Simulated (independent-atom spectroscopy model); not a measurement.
# X-ray reflectivity of Al₂O₃ / BaTiO₃ / TaN / GaAs

Calculated: specular X-ray reflectivity by Parratt recursion with Névot-Croce roughness and Henke factors; no beam divergence or background; θ is the grazing angle of incidence, not 2θ. Photon energy 8047.8 eV; layers from the top.

```tsv
layer	density (g/cm³)	thickness (nm)	roughness of its top (nm)
Al₂O₃	3.79	3.45	0.43
BaTiO₃	5.63	3.64	0.55
TaN	13.82	2.15	0.4
GaAs	5.32	substrate	0.56
```

(θ (°), log₁₀ R): (0.100, -0.01), (0.150, -0.02), (0.200, -0.03), (0.250, -0.04), (0.300, -0.09), (0.350, -0.35), (0.400, -0.67), (0.450, -1.10), (0.500, -1.64), (0.550, -2.01), (0.600, -1.92), (0.650, -1.80), (0.700, -1.77), (0.750, -1.83), (0.800, -1.95), (0.850, -2.14), (0.900, -2.39), (0.950, -2.64), (1.000, -2.79), (1.050, -2.78), (1.100, -2.71), (1.150, -2.67), (1.200, -2.69), (1.250, -2.75), (1.300, -2.88), (1.350, -3.06), (1.400, -3.31), (1.450, -3.64), (1.500, -4.06), (1.550, -4.42), (1.600, -4.39), (1.650, -4.22), (1.700, -4.14), (1.750, -4.13), (1.800, -4.21), (1.850, -4.34), (1.900, -4.53), (1.950, -4.77), (2.000, -5.06), (2.050, -5.37)

The reflectivity stays below one half from 0.35° on. Away from its ends the grid shows 3 minima deeper than 0.02 in log₁₀ R, and log₁₀ R is -5.4 at 2.05°.
